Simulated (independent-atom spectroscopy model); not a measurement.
# X-ray reflectivity of In / Rh / TiSi₂ / SrTiO₃

Model calculation of the specular X-ray reflectivity by Parratt recursion with Névot-Croce roughness and Henke factors; no beam divergence or background; θ is the grazing angle of incidence, not 2θ. Photon energy 8047.8 eV; layers from the top.

```
 layer  density (g/cm³)  thickness (nm)  roughness of its top (nm)
    In             7.18            41.9                       0.71
    Rh            12.28            1.81                       0.53
 TiSi₂             3.51            20.1                        0.6
SrTiO₃             5.12       substrate                       0.64
```

(θ (°), log₁₀ R): (0.070, -0.02), (0.090, -0.02), (0.110, -0.03), (0.130, -0.03), (0.150, -0.04), (0.170, -0.05), (0.190, -0.06), (0.210, -0.06), (0.230, -0.07), (0.250, -0.09), (0.270, -0.10), (0.290, -0.12), (0.310, -0.15), (0.330, -0.20), (0.350, -0.30), (0.370, -0.52), (0.390, -0.72), (0.410, -1.07), (0.430, -0.97), (0.450, -1.27), (0.470, -1.61), (0.490, -1.27), (0.510, -1.48), (0.530, -2.12), (0.550, -1.84), (0.570, -1.55), (0.590, -1.74), (0.610, -2.96), (0.630, -2.07), (0.650, -1.71), (0.670, -1.95), (0.690, -3.12), (0.710, -2.58), (0.730, -2.06), (0.750, -2.05), (0.770, -2.49), (0.790, -4.19), (0.810, -2.39), (0.830, -2.12), (0.850, -2.34)

The reflectivity stays below one half from 0.37° on. Away from its ends the grid shows 6 minima deeper than 0.02 in log₁₀ R, and log₁₀ R is -2.3 at 0.85°. Above the critical angle this step would barely resolve the fastest fringes.
